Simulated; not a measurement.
BPO4:
Space group I-4 (No. 82); a = 4.434 Å, b = 4.434 Å, c = 6.709 Å, α = 90.00°, β = 90.00°, γ = 90.00°

```json
[
 {"atom": "P", "site": "2a", "symmetry": "-4..", "x": "0.0000", "y": "0.0000", "z": "0.0000"},
 {"atom": "B", "site": "2c", "symmetry": "-4..", "x": "0.0000", "y": "0.5000", "z": "0.2500"},
 {"atom": "O", "site": "8g", "symmetry": "1", "x": "0.1328", "y": "0.2589", "z": "0.1269"}
]
```
(The calculation used a cell of 6 atoms; values per cell refer to that cell.)

Relaxed at zero pressure with plane-wave PAW PBE.

Q: The volume is lowered by 6 % and shape and atoms relax at that volume. What pressure results, and how do the axes share the change?

A: 3.8 GPa; a -2.8 %, b -2.8 %, c -0.5 %; the energy rises by 7 meV/atom.

Q: The gap sampled on the k-mesh is 7.27 eV before. And after?

A: 7.47 eV.

Q: Give the new structure.

A: 
Space group I-4 (No. 82); a = 4.309 Å, b = 4.309 Å, c = 6.676 Å, α = 90.00°, β = 90.00°, γ = 90.00°

```json
[
 {"atom": "P", "site": "2a", "symmetry": "-4..", "x": "0.0000", "y": "0.0000", "z": "0.0000"},
 {"atom": "B", "site": "2c", "symmetry": "-4..", "x": "0.0000", "y": "0.5000", "z": "0.2500"},
 {"atom": "O", "site": "8g", "symmetry": "1", "x": "0.1483", "y": "0.2597", "z": "0.1270"}
]
```

The phase is kept; no other phase was compared at this pressure.

The workflow started from an entry of the Crystallography Open Database (COD), which files this formula under 2 space groups. Its standing as an ambient phase is unchecked. The PBE relaxation kept the symmetry of its start; its stability against distortions is not shown here.

Potentials: the later of the program's two PAW sets.
